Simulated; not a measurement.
# Barrier of one jump, Zr in Si2W

The calculation used an electronic-structure code, DFT PBE, scalar-relativistic, plane waves, PAW. Run with 420 eV cutoff, 4×4×3 k-mesh, shifted by half a step, Gaussian smearing of 0.10 eV, no spin polarisation.

In a supercell of 24 host sites, Zr trades places with a neighbouring Si vacancy, moving 2.49 Å between the relaxed ends. Climbing-image nudged elastic band at fixed cell with images 0 (start) to 4 (end), the path measured over all atoms, converged to 0.05 eV/Å; the order of the saddle wasn't checked, and the small cell leaves errors of about a tenth of an eV.

Spin-orbit coupling is left out, which matters for the bands and energies of heavy elements.

Command:

```bash
dft run input.yaml --threads 4 --pin off --max-ram 10240MiB --backend cpu --events-out ev --progress --plain --runs-dir out
```

Input:

```yaml
crystal:
  lattice:
    - [6.4579906434, 0.0, 0.0]
    - [0.0, 6.4579906434, 0.0]
    - [0.0, 0.0, 7.8668279295]
  atoms:
    - { symbol: Zr, position: [0.25, 0.25, 0.8416972778] }
    - { symbol: Si, position: [0.75, 0.25, 0.8371493792] }
    - { symbol: Si, position: [0.25, 0.75, 0.8371493792] }
    - { symbol: Si, position: [0.4908821322, 0.4908821322, 0.3282749926] }
    - { symbol: Si, position: [0.75, 0.75, 0.8322582159] }
    - { symbol: Si, position: [0.0091178678, 0.4908821322, 0.3282749926] }
    - { symbol: Si, position: [0.4908821322, 0.0091178678, 0.3282749926] }
    - { symbol: Si, position: [0.0091178678, 0.0091178678, 0.3282749926] }
    - { symbol: Si, position: [0.75, 0.25, 0.1675303406] }
    - { symbol: Si, position: [0.25, 0.75, 0.1675303406] }
    - { symbol: Si, position: [0.5078775776, 0.5078775776, 0.6624193503] }
    - { symbol: Si, position: [0.75, 0.75, 0.1723841613] }
    - { symbol: Si, position: [-0.0078775776, 0.5078775776, 0.6624193503] }
    - { symbol: Si, position: [0.5078775776, -0.0078775776, 0.6624193503] }
    - { symbol: Si, position: [-0.0078775776, -0.0078775776, 0.6624193503] }
    - { symbol: W, position: [-0.0123058437, -0.0123058437, 0.0043299652] }
    - { symbol: W, position: [0.5123058437, -0.0123058437, 0.0043299652] }
    - { symbol: W, position: [-0.0123058437, 0.5123058437, 0.0043299652] }
    - { symbol: W, position: [0.25, 0.25, 0.5015739591] }
    - { symbol: W, position: [0.5123058437, 0.5123058437, 0.0043299652] }
    - { symbol: W, position: [0.75, 0.25, 0.499764588] }
    - { symbol: W, position: [0.25, 0.75, 0.499764588] }
    - { symbol: W, position: [0.75, 0.75, 0.4976749433] }
basis:
  ecutwfc: 420
  xc_grid: 2
kpoints:
  mp_grid: { grid: [4, 4, 3], shift: [0.5, 0.5, 0.0] }
hamiltonian:
  xc: pbe
scf:
  occupations: { method: gaussian, width: 0.1 }
output:
  forces: true
neb:
  images: 3
  f_tol: 0.05
  max_iterations: 70
  order_check: false
  final_atoms:
    - { symbol: Zr, position: [0.25, 0.25, 1.1583027376] }
    - { symbol: Si, position: [0.75, 0.25, 0.8324696578] }
    - { symbol: Si, position: [0.25, 0.75, 0.8324696578] }
    - { symbol: Si, position: [0.5078775776, 0.5078775776, 0.3375806455] }
    - { symbol: Si, position: [0.75, 0.75, 0.8276158397] }
    - { symbol: Si, position: [-0.0078775776, 0.5078775776, 0.3375806455] }
    - { symbol: Si, position: [0.5078775776, -0.0078775776, 0.3375806455] }
    - { symbol: Si, position: [-0.0078775776, -0.0078775776, 0.3375806455] }
    - { symbol: Si, position: [0.75, 0.25, 0.1628506256] }
    - { symbol: Si, position: [0.25, 0.75, 0.1628506256] }
    - { symbol: Si, position: [0.4908821346, 0.4908821346, 0.6717250025] }
    - { symbol: Si, position: [0.75, 0.75, 0.1677417893] }
    - { symbol: Si, position: [0.0091178654, 0.4908821346, 0.6717250025] }
    - { symbol: Si, position: [0.4908821346, 0.0091178654, 0.6717250025] }
    - { symbol: Si, position: [0.0091178654, 0.0091178654, 0.6717250025] }
    - { symbol: W, position: [-0.0123058421, -0.0123058421, -0.0043299578] }
    - { symbol: W, position: [0.5123058421, -0.0123058421, -0.0043299578] }
    - { symbol: W, position: [-0.0123058421, 0.5123058421, -0.0043299578] }
    - { symbol: W, position: [0.25, 0.25, 0.4984260396] }
    - { symbol: W, position: [0.5123058421, 0.5123058421, -0.0043299578] }
    - { symbol: W, position: [0.75, 0.25, 0.5002354036] }
    - { symbol: W, position: [0.25, 0.75, 0.5002354036] }
    - { symbol: W, position: [0.75, 0.75, 0.502325054] }
```

Course of the band:

```tsv
iteration	largest band force (eV/Å)	climbing image	energies over image 0 (eV)
1	2.703	none	0.000 1.689 3.104 1.689 0.000
2	1.341	none	0.000 1.208 1.793 1.208 0.000
3	0.312	2	0.000 0.987 1.616 0.987 0.000
4	0.077	2	0.000 0.984 1.611 0.984 0.000
5	0.011	2	0.000 0.983 1.611 0.983 0.000
```

Final band:

| image | path (Å) | E − E(0) (eV) | Zr x (Å) | Zr y (Å) | Zr z (Å) | force on Zr (eV/Å) |
| --- | --- | --- | --- | --- | --- | --- |
| 0 | 0.00 | 0.000 | 1.614 | 1.614 | 6.621 | 0.01 |
| 1 | 0.68 | 0.983 | 1.614 | 1.614 | 7.203 | 1.69 |
| 2 | 1.35 | 1.611 | 1.614 | 1.614 | 7.867 | 0.00 |
| 3 | 2.03 | 0.983 | 1.614 | 1.614 | 8.530 | 1.69 |
| 4 | 2.71 | 0.000 | 1.614 | 1.614 | 9.112 | 0.01 |

Barrier 1.61 eV. Time: 9.5 min on 4 threads of Arm Neoverse V2, with other jobs on the host, peak memory 3.1 GiB.